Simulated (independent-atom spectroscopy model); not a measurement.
# X-ray fluorescence of BPt₂

Material: BPt₂, density 17.314 g/cm³ (from a DFT-relaxed cell). Calculated with the Sherman equation for a thick sample under monochromatic light: primary fluorescence only, ideal detector. Only a fixed set of main lines is modelled (Kα, Kβ; from Sc Lℓ, Lη, Lα, Lβ1-4,6,15, Lγ1-3; from Gd Mα and Mβ, which are rough), and Siegbahn partners within 80 eV are merged at their weighted mean. Lines under 1 keV or 0.3 % are left out.

Conditions: 30 keV photons, incidence 60°, take-off 40° from the surface.

```csv
energy (keV),assignment,relative intensity,depth (μm)
2.050,"Pt Mα1,2",2.4,0.36
2.127,Pt Mβ,1.2,0.34
8.266,Pt Lℓ,4.1,1.9
9.362,Pt Lα2,11.1,2.5
9.443,Pt Lα1,100.0,2.5
9.975,Pt Lη,1.9,2.9
10.840,Pt Lβ6,1.8,3.4
10.854,Pt Lβ4,12.2,3.4
11.071,Pt Lβ1,90.0,3.6
11.235,Pt Lβ3,15.4,3.7
11.248,"Pt Lβ2,15",29.8,3.7
12.942,Pt Lγ1,11.5,2.3
13.273,Pt Lγ2,2.2,2.5
13.361,Pt Lγ3,2.1,1.9
```

The depth is the 1/e sampling depth of each line in this geometry.

No peak is listed for B: its lines are not excited, lie outside the range or fall under the cut.
